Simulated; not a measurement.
Starting cell, KTaO₃ (cubic perovskite):

```yaml
crystal:
  lattice:
    - [8.04877, 0.00000, 0.00000]
    - [0.00000, 4.02438, 0.00000]
    - [0.00000, 0.00000, 4.02438]
  atoms:
    - { symbol: K, position: [0.00000, 0.00000, 0.00000] }
    - { symbol: K, position: [0.50000, 0.00000, 0.00000] }
    - { symbol: Ta, position: [0.25000, 0.50000, 0.50000] }
    - { symbol: Ta, position: [0.75000, 0.50000, 0.50000] }
    - { symbol: O, position: [0.00000, 0.50000, 0.50000] }
    - { symbol: O, position: [0.50000, 0.50000, 0.50000] }
    - { symbol: O, position: [0.25000, 0.50000, 0.00000] }
    - { symbol: O, position: [0.75000, 0.50000, 0.00000] }
    - { symbol: O, position: [0.25000, 0.00000, 0.50000] }
    - { symbol: O, position: [0.75000, 0.00000, 0.50000] }
```

A phonon eigenvector at X = (0.5, 0.0, 0.0) is frozen into this cell: atom i moves by Q times the vector below, so Q is the largest atomic displacement, in Å. The cell is held. It is one choice among 2 degenerate patterns. (q is in reciprocal vectors of the primitive cell; the cell shown is doubled to hold the pattern.)

```json
[
 {"atom": "Ta3", "x": "0.000", "y": "0.000", "z": "1.000"},
 {"atom": "Ta4", "x": "0.000", "y": "0.000", "z": "-1.000"},
 {"atom": "O7", "x": "0.000", "y": "0.000", "z": "-0.390"},
 {"atom": "O8", "x": "0.000", "y": "0.000", "z": "0.390"},
 {"atom": "O9", "x": "0.000", "y": "0.000", "z": "-0.427"},
 {"atom": "O10", "x": "0.000", "y": "0.000", "z": "0.427"}
]
```

Atoms not listed stay in place.

All values below come from PBE (plane waves to 420 eV, PAW, scalar-relativistic). k mesh 4×8×8 (Γ-centred), Fermi-Dirac smearing 0.05 eV. Energies are smeared free energies. KTaO3 is run without spin polarisation. KTaO3 was relaxed with its symmetry unable to fall. Spin-orbit coupling is left out, though Ta is heavy. The zero of ΔE is the undisplaced structure.

| Q (Å) | ΔE (meV/cell) |
|---|---|
| -0.066 | 8.9 |
| -0.055 | withheld |
| -0.044 | 1.7 |
| -0.033 | 0.5 |
| -0.022 | 0.1 |
| -0.011 | 0.0 |
| 0.000 | 0.0 |
| 0.011 | 0.0 |
| 0.022 | 0.1 |
| 0.033 | 0.5 |
| 0.044 | 1.7 |
| 0.055 | withheld |
| 0.066 | 8.9 |

Question: Fit an even polynomial form (powers 2, 4) to the given rows and predict ΔE at Q = 0.055.

Answer: Least squares on the 11 given rows: ΔE = (-56.06)·Q² + (481900)·Q⁴, in meV/cell with Q in Å; root-mean-square residual 0.01 meV/cell. At 0.055 the fit gives 4.2 meV/cell; the calculation gives 4.3 meV/cell, so the interpolation is off by -0.1 (-2.3 %). The quadratic term alone would give -0.2 meV/cell: it is negative, as the undisplaced cell is unstable along this move.

(For displaced atoms, the force is minus the slope of the energy, and its curvature is a force constant, which sets phonon frequencies.)
